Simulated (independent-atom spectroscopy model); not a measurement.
## Angle-resolved photoemission from 1.7 nm MgO on Si

Simulated: angle-resolved photoelectron peak ratio of a uniform film on a substrate, with effective attenuation lengths from TPP-2M inelastic mean free paths (nominal band gaps) corrected for elastic scattering by the single-scattering albedo, Dirac-Hartree-Slater cross sections, magic-angle geometry in the dipole approximation. Angles are from the surface normal. Film MgO (3.23 g/cm³) on Si (2.33 g/cm³), photon energy 1486.7 eV, peaks Mg 1s (film) and Si 2s (substrate).

Attenuation lengths: 0.568 nm for the film peak in the film, 2.82 nm for the substrate peak in the film and 2.75 nm in the substrate.

The ratio is R = R∞·[1 − exp(−d/(L_f cos θ))]/exp(−d/(L_s cos θ)), with L_f and L_s the first two lengths and R∞ = 2.393 the ratio of the bulk signals, which holds the third.

```
emission angle (°)  film/substrate ratio
                 0                  4.15
                10                  4.20
                20                  4.36
                30                  4.65
                40                  5.15
                45                  5.53
                50                  6.06
                55                  6.81
```
